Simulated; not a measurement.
Formation energies at 0 K from r²SCAN (plane waves, PAW), against the elements in the same set-up, with no fitted corrections:

```
phase                             ΔH_f (eV/atom)
--------------------------------  --------------
LuAu2, MoSi2 or CaC2 type                 -0.927
LuAu, CsCl type                           -0.932
LuAu4, I4/m (Lu on 2a, Au on 8h)          -0.622
```

**Question.** Is LuAu4, I4/m (Lu on 2a, Au on 8h) stable against these phases and the elements?

**Answer.** The lowest competing mixture is 0.60 LuAu2 + 0.40 Au (fractions of atoms) at -0.556 eV/atom, so it lies 66 meV/atom below it and is stable within this set. The full set behind this holds at least three quarters of the ordered compounds of these elements in the selection from the Crystallography Open Database that was checked; others could change the result.

Standing as an ambient phase not checked: LuAu4, I4/m (Lu on 2a, Au on 8h); LuAu2, MoSi2 or CaC2 type; LuAu, CsCl type. Perhaps ordered models of mixed-site phases: LuAu4, I4/m (Lu on 2a, Au on 8h). All cells were relaxed under the symmetry of their starts (and spin orders); stability against distortions was not tested throughout. Spin–orbit coupling is left out wherever it is not named.

Potentials: the later of the program's two PAW sets.

Formation energies count from the lowest solids of the elements computed at the same level, not from gases.
